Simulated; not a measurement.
CdSe:
```
CELL_PARAMETERS angstrom
      4.34018     0.00000     0.00000
     -2.17009     3.75870     0.00000
      0.00000     0.00000     7.07772
ATOMIC_POSITIONS crystal
  Cd 0.66667 0.33333 0.00056
  Cd 0.33333 0.66667 0.50056
  Se 0.66667 0.33333 0.62464
  Se 0.33333 0.66667 0.12464
```

Relaxed with r²SCAN.

Problem. Give charges and volumes of the independent atoms from Bader basins, with the unnamed program at the r²SCAN level (PAW).

Solution. 

```json
[
 {"atom": "Cd1", "Bader charge (e)": "+0.83", "Bader volume (Å³)": "22.4"},
 {"atom": "Se3", "Bader charge (e)": "-0.83", "Bader volume (Å³)": "35.3"}
]
```

Space group P6_3mc (wurtzite). Symmetry was held in the r²SCAN relaxation; of distortions, only those at the zone centre were tested.

Potentials: the later of the program's two PAW sets.
